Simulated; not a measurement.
Data:

VO₂:
```
VO2
1.0
    4.53652     0.00000     0.00000
    0.00000     4.53652     0.00000
    0.00000     0.00000     2.80395
V O
2 4
Direct
  0.00000   0.00000   0.00000
  0.50000   0.50000   0.50000
  0.29898   0.29898   0.00000
  0.70102   0.70102   0.00000
  0.20102   0.79898   0.50000
  0.79898   0.20102   0.50000
```
The run is spin-polarised.

This is the PBEsol-relaxed structure.

Q: All from the unnamed program at the PBEsol level (PAW), unless another level is named. Estimate the magnetic order.

A: ferromagnetic.

Space group P4_2/mnm (rutile). This is a known high-temperature phase of the composition, computed here at zero pressure and temperature. Symmetry was held in the PBEsol relaxation; its stability against distortions is not shown here. Spin order of the final state: ferromagnetic, chosen from 5 collinear starts compared on coarse meshes (ties went to the first, and starts can fall back to one state), not a proven ground state. No Hubbard U is applied.

Potentials: the earlier of the program's two PAW sets. The files were generated under PBE; for other functionals the program regenerates the frozen cores, and for LDA and PBEsol the local potential too.
